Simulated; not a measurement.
Ba$_{2}$HfS$_{4}$:
```
CELL_PARAMETERS angstrom
     -2.47310     2.47310     7.90161
      2.47310    -2.47310     7.90161
      2.47310     2.47310    -7.90161
ATOMIC_POSITIONS crystal
  Ba 0.35782 0.35782 0.00000
  Ba 0.64218 0.64218 0.00000
  Hf 0.00000 0.00000 0.00000
  S  0.50000 0.00000 0.50000
  S  0.00000 0.50000 0.50000
  S  0.83788 0.83788 0.00000
  S  0.16212 0.16212 0.00000
```

Relaxed with r²SCAN.

Question: Give charges and volumes of the independent atoms from Bader basins, plane-wave PAW r²SCAN.

Answer: 

| atom | Bader charge (e) | Bader volume (Å³) |
|---|---|---|
| Ba1 | +1.53 | 27.8 |
| Hf3 | +2.25 | 11.8 |
| S4 | -1.29 | 26.1 |
| S6 | -1.37 | 36.8 |

Space group I4/mmm. The first step of the workflow began from a Materials Project structure, measured or hypothetical; the Crystallography Open Database copy checked does not list it. Its standing as an ambient phase is unchecked. Symmetry was held in the r²SCAN relaxation; whether a distortion lowers the energy is not shown. The run is not spin-polarised. Spin–orbit coupling is left out wherever it is not named.

Potentials: the later of the program's two PAW sets.
